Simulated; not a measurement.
TiNi3:
```cif
data_Ni6Ti2
_chemical_formula_sum 'Ni6 Ti2'
_space_group_name_H-M_alt 'P63/mmc'
_space_group_IT_number 194
_space_group_name_Hall '-P 6c 2c'
_cell_length_a 5.03428
_cell_length_b 5.03428
_cell_length_c 4.10864
_cell_angle_alpha 90.000
_cell_angle_beta 90.000
_cell_angle_gamma 120.000
loop_
_atom_site_label
_atom_site_type_symbol
_atom_site_symmetry_multiplicity
_atom_site_Wyckoff_symbol
_atom_site_fract_x
_atom_site_fract_y
_atom_site_fract_z
_atom_site_occupancy
Ni1 Ni 6 h 0.32399 0.16200 0.25000 1
Ti1 Ti 2 c 0.33333 0.66667 0.25000 1
```

Relaxed with PBEsol.

Problem. Which orbitals make up the states near the Fermi level at the PBEsol level (PAW)?

Solution. Within 0.5 eV of the Fermi level: Ni 3d 67 %, Ti 3d 19 %, Ni 4s 7 %, outside the projected shells 6 %. Projections are on Löwdin-orthogonalised atomic valence shells; empty p or d shells of many metals are not among them.

Problem. Tabulate the density of states.

Solution. States/eV per cell of 8 atoms, in 0.25 eV bins, energy from the Fermi level.

| E (eV) | total | Ni 3d | Ti 3d | Ni 4s |
|---|---|---|---|---|
| -7.85 | 0.55 | 0.00 | 0.00 | 0.36 |
| -7.60 | 0.65 | 0.01 | 0.01 | 0.43 |
| -7.35 | 0.76 | 0.01 | 0.01 | 0.52 |
| -7.10 | 0.94 | 0.02 | 0.02 | 0.66 |
| -6.85 | 1.04 | 0.04 | 0.03 | 0.75 |
| -6.60 | 0.90 | 0.04 | 0.03 | 0.64 |
| -6.35 | 0.96 | 0.06 | 0.04 | 0.63 |
| -6.10 | 1.26 | 0.10 | 0.06 | 0.78 |
| -5.85 | 1.48 | 0.16 | 0.09 | 0.88 |
| -5.60 | 1.72 | 0.26 | 0.13 | 0.98 |
| -5.35 | 2.12 | 0.44 | 0.18 | 1.13 |
| -5.10 | 2.71 | 0.78 | 0.29 | 1.30 |
| -4.85 | 5.34 | 2.31 | 0.87 | 1.75 |
| -4.60 | 5.84 | 2.87 | 1.02 | 1.65 |
| -4.35 | 5.75 | 3.26 | 1.03 | 1.15 |
| -4.10 | 9.57 | 6.61 | 1.35 | 1.00 |
| -3.85 | 12.82 | 10.13 | 1.37 | 0.61 |
| -3.60 | 12.63 | 10.07 | 1.37 | 0.39 |
| -3.35 | 13.61 | 11.41 | 1.26 | 0.32 |
| -3.10 | 16.30 | 14.02 | 1.26 | 0.28 |
| -2.85 | 15.40 | 13.23 | 1.07 | 0.33 |
| -2.60 | 11.40 | 9.70 | 0.87 | 0.32 |
| -2.35 | 15.77 | 14.07 | 0.83 | 0.32 |
| -2.10 | 18.90 | 16.71 | 1.24 | 0.37 |
| -1.85 | 24.30 | 21.58 | 1.60 | 0.49 |
| -1.60 | 19.72 | 17.37 | 1.40 | 0.36 |
| -1.35 | 19.97 | 17.40 | 1.52 | 0.33 |
| -1.10 | 17.94 | 16.32 | 0.81 | 0.28 |
| -0.85 | 11.41 | 8.80 | 1.44 | 0.60 |
| -0.60 | 13.97 | 11.34 | 1.59 | 0.32 |
| -0.35 | 4.40 | 3.72 | 0.26 | 0.12 |
| -0.10 | 0.64 | 0.28 | 0.11 | 0.10 |
| 0.15 | 4.13 | 2.38 | 0.89 | 0.58 |
| 0.40 | 3.74 | 1.49 | 1.61 | 0.27 |
| 0.65 | 5.83 | 1.97 | 2.85 | 0.38 |
| 0.90 | 13.92 | 5.04 | 6.59 | 1.28 |
| 1.15 | 10.70 | 3.56 | 6.25 | 0.54 |
| 1.40 | 6.90 | 1.91 | 4.47 | 0.20 |
| 1.65 | 6.76 | 1.47 | 4.73 | 0.15 |
| 1.90 | 7.39 | 1.32 | 5.46 | 0.18 |
| 2.15 | 8.91 | 1.47 | 6.78 | 0.29 |
| 2.40 | 5.48 | 0.75 | 3.76 | 0.40 |
| 2.65 | 2.97 | 0.37 | 1.72 | 0.31 |
| 2.90 | 2.13 | 0.24 | 1.08 | 0.27 |
| 3.15 | 2.52 | 0.26 | 1.15 | 0.41 |
| 3.40 | 2.41 | 0.25 | 0.99 | 0.39 |
| 3.65 | 2.93 | 0.31 | 1.09 | 0.46 |
| 3.90 | 2.86 | 0.28 | 0.94 | 0.50 |
| 4.15 | 2.63 | 0.24 | 0.76 | 0.49 |
| 4.40 | 2.33 | 0.19 | 0.58 | 0.45 |
| 4.65 | 2.28 | 0.17 | 0.50 | 0.45 |

Space group P6_3/mmc. The start of the workflow was typed in or built on a structure type; the Crystallography Open Database files this formula in space group No. 194, but the cells were not matched. Whether it is the stable phase at ambient conditions was not checked. The cell was relaxed with PBEsol under the symmetry of its start; whether a distortion lowers the energy is not shown. The workflow began spin-polarised and lost its moments.

Potentials: the earlier of the program's two PAW sets. The files were generated under PBE; for other functionals the program regenerates the frozen cores, and for LDA and PBEsol the local potential too.
